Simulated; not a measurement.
SiGe (NiAs type, P6_3/mmc) at seven volumes, PBEsol (plane waves, PAW), shape and atoms relaxed at each. One row is withheld.

```
V (Å³/atom)  P (GPa)
-----------  -------
15.962          9.21
16.488          5.64
17.014             ?
17.540          0.00
18.066         -2.22
18.593         -4.21
19.119         -5.82
```

Task: Fit the shown pressures and predict the withheld one.

Result: P = (3/2)B₀(x^(7/2) − x^(5/2))[1 + (3/4)(B′ − 4)(x − 1)] with x = (V₀/V)^(2/3). Least squares on the six rows gives V₀ = 17.539 Å³/atom, B₀ = 80.6 GPa, B′ = 4.07. At V = 17.014, x = 1.0205 and P = 2.61 GPa. The run itself gave 2.69 GPa.

A made-up cell: these elements were put on the sites of a structure type; neither database checked (COD, Materials Project) lists it. Its standing as an ambient phase is unchecked. The cell was relaxed with PBEsol under the symmetry of its start; of distortions, only those at the zone centre were tested.

Potentials: the earlier of the program's two PAW sets. The files were generated under PBE; for other functionals the program regenerates the frozen cores, and for LDA and PBEsol the local potential too.
